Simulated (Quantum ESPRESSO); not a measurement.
```yaml
crystal:
  lattice:
    - [7.21998, 0.00000, 0.00000]
    - [-3.60999, 6.25269, 0.00000]
    - [0.00000, 0.00000, 6.30522]
  atoms:
    - { symbol: Cs, position: [0.33333, 0.66667, 0.75000] }
    - { symbol: Cs, position: [0.66667, 0.33333, 0.25000] }
    - { symbol: Mg, position: [0.00000, 0.00000, 0.00000] }
    - { symbol: Mg, position: [0.00000, 0.00000, 0.50000] }
    - { symbol: Cl, position: [0.84297, 0.68593, 0.75000] }
    - { symbol: Cl, position: [0.15703, 0.31407, 0.25000] }
    - { symbol: Cl, position: [0.15703, 0.84297, 0.25000] }
    - { symbol: Cl, position: [0.84297, 0.15703, 0.75000] }
    - { symbol: Cl, position: [0.31407, 0.15703, 0.75000] }
    - { symbol: Cl, position: [0.68593, 0.84297, 0.25000] }
```
The cell was made here from a computed Materials Project entry: strained by +2 % along the unique axis and by -1 % across it, atoms relaxed (PBE without dispersion, pw.x of a modified build of Quantum ESPRESSO, symmetry kept). The parent is CsMgCl3 in P6₃/mmc; whether this form has been observed was not checked. Stability against distortions was not tested.

A lattice sum over point charges, one formal value an element (Cs +1, Mg +2, Cl -1), with no Sternheimer factor, costs far less than a self-consistent run. Taken along the main axis of each site's self-consistent tensor, it gives:

| site | V along that axis, point charges (a.u.) |
|---|---|
| Cs (atoms 1, 2) | -0.003 |
| Mg (atoms 3, 4) | 0.020 |
| Cl (atoms 5, 6, 7, 8, 9, 10) | -0.026 |

**Question.** How do the values of PBE PAW (JTH datasets; density from pw.x of Quantum ESPRESSO, gradients reconstructed from it by a script) compare?

**Answer.** 
| site | Vzz, PAW (a.u.) | PAW over point charges |
|---|---|---|
| Cs | 0.400 | -130 |
| Mg | -0.050 | -2.5 |
| Cl | -0.493 | 19 |
Along that axis the sign differs on Cs, Mg.  Cores are frozen. Against all-electron runs on small test molecules, this scheme's |Vzz| missed by −3 to −9 % on Cl. Cs, Mg had no test against all-electron runs. Spin–orbit coupling is left out, a limit on Cs.
